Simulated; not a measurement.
With plane-wave PAW PBEsol, GaAs in the wurtzite structure (P6_3mc) relaxes to a = 3.989 Å, c = 6.573 Å. Ga has 4 nearest neighbours from 2.45 Å (tetrahedral); As has 4 nearest neighbours from 2.45 Å (tetrahedral). Against the elements it lies at -0.31 eV/atom, with no fitted shifts.

The Kohn–Sham gap is 0.43 eV (direct). The valence maximum lies at Γ and the conduction minimum at Γ. HSE06 on the same cell gives 1.40 eV. Gap from PBEsol with spin–orbit coupling: 0.32 eV. The electron mass is 0.029 mₑ (isotropic).

An equation-of-state fit gives a bulk modulus of 68.7 GPa. The relaxed-ion elastic constants in GPa are C11 = 132, C12 = 44.8, C13 = 29.0, C33 = 154, C44 = 34.5. The elastic constants imply a Debye temperature near 331 K.

The workflow started from a Materials Project entry (that database holds measured and hypothetical structures alike); the Crystallography Open Database copy checked does not list it. It is not the phase usual at ambient conditions (space group No. 216). The PBEsol relaxation kept the symmetry of its start; its stability against distortions is not shown here. The references are the lowest solids computed at this level, not always the standard phases. Scalar-relativistic: spin–orbit coupling is off unless named, which matters more the heavier the elements.

Potentials: the earlier of the program's two PAW sets. The files were generated under PBE; for other functionals the program regenerates the frozen cores, and for LDA and PBEsol the local potential too.
